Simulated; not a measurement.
La$_{2}$C:
Space group R-3m, hexagonal axes (No. 166); a = 3.6640 Å, b = 3.6640 Å, c = 20.5567 Å, α = 90.00°, β = 90.00°, γ = 120.00°

```
atom  site  symmetry       x       y       z
----  ----  --------  ------  ------  ------
La      6c        3m  0.0000  0.0000  0.2633
C       3a       -3m  0.0000  0.0000  0.0000
```
(The calculation used a cell of 3 atoms; values per cell refer to that cell.)

Relaxed at zero pressure with DFT-PBEsol with PAW potentials.

**Question.** The volume is lowered by 6 % and shape and atoms relax at that volume. What pressure results, and how do the axes share the change?

**Answer.** 2.4 GPa; a -1.4 %, b -1.4 %, c -3.3 %; the energy rises by 11 meV/atom.

**Question.** Give the new structure.

**Answer.** 
Space group R-3m, hexagonal axes (No. 166); a = b = 3.612 Å, c = 19.883 Å, α = β = 90.00°, γ = 120.00°

| atom | site | symmetry | x | y | z |
|---|---|---|---|---|---|
| La | 6c | 3m | 0.0000 | 0.0000 | 0.2610 |
| C | 3a | -3m | 0.0000 | 0.0000 | 0.0000 |

The phase is kept; no other phase was compared at this pressure.

The start of the workflow was typed in or built on a structure type; neither database checked (COD, Materials Project) lists it. Whether it is the stable phase at ambient conditions was not checked. The cell was relaxed with PBEsol under the symmetry of its start; its stability against distortions is not shown here. The volume moved by -20 % from the start of the relaxation. Spin–orbit coupling is left out wherever it is not named.

Potentials: the earlier of the program's two PAW sets. The files were generated under PBE; for other functionals the program regenerates the frozen cores, and for LDA and PBEsol the local potential too.
